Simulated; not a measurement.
Cs₂InAgBr₆ in space group Fm-3m (No. 225; Cs on 8c, In on 4a, Ag on 4b, Br on 24e) at seven volumes, r²SCAN (plane waves, PAW), atoms relaxed at each in a fixed cubic cell. One row is withheld.

```json
[
 {"V (Å³/atom)": "30.841", "P (GPa)": "?", "gap on the k-mesh (eV)": "?"},
 {"V (Å³/atom)": "31.858", "P (GPa)": "1.94", "gap on the k-mesh (eV)": "0.67"},
 {"V (Å³/atom)": "32.875", "P (GPa)": "0.87", "gap on the k-mesh (eV)": "0.72"},
 {"V (Å³/atom)": "33.892", "P (GPa)": "-0.01", "gap on the k-mesh (eV)": "0.76"},
 {"V (Å³/atom)": "34.908", "P (GPa)": "-0.71", "gap on the k-mesh (eV)": "0.82"},
 {"V (Å³/atom)": "35.925", "P (GPa)": "-1.31", "gap on the k-mesh (eV)": "0.87"},
 {"V (Å³/atom)": "36.942", "P (GPa)": "-1.76", "gap on the k-mesh (eV)": "0.94"}
]
```

Question: Fit the shown pressures and predict the withheld one.

Answer: P = (3/2)B₀(x^(7/2) − x^(5/2))[1 + (3/4)(B′ − 4)(x − 1)] with x = (V₀/V)^(2/3). Least squares on the six rows gives V₀ = 33.883 Å³/atom, B₀ = 26.3 GPa, B′ = 5.85. At V = 30.841, x = 1.0647 and P = 3.25 GPa. The run itself gave 3.23 GPa.

Question: Do the same for the gap.

Answer: A parabola in y = ln(V/V₀) gives E_g = 0.76 + (1.7)y + (4)y² eV; at y = -0.0941 that is 0.64 eV. The run gave 0.63 eV.

The first step of the workflow began from a Materials Project structure, measured or hypothetical; the Crystallography Open Database copy checked does not list it. Its standing as an ambient phase is unchecked. The cell was relaxed with r²SCAN under the symmetry of its start; its stability against distortions is not shown here. The run is not spin-polarised. Scalar-relativistic: spin–orbit coupling is off unless named, which matters more the heavier the elements.

Potentials: the later of the program's two PAW sets.
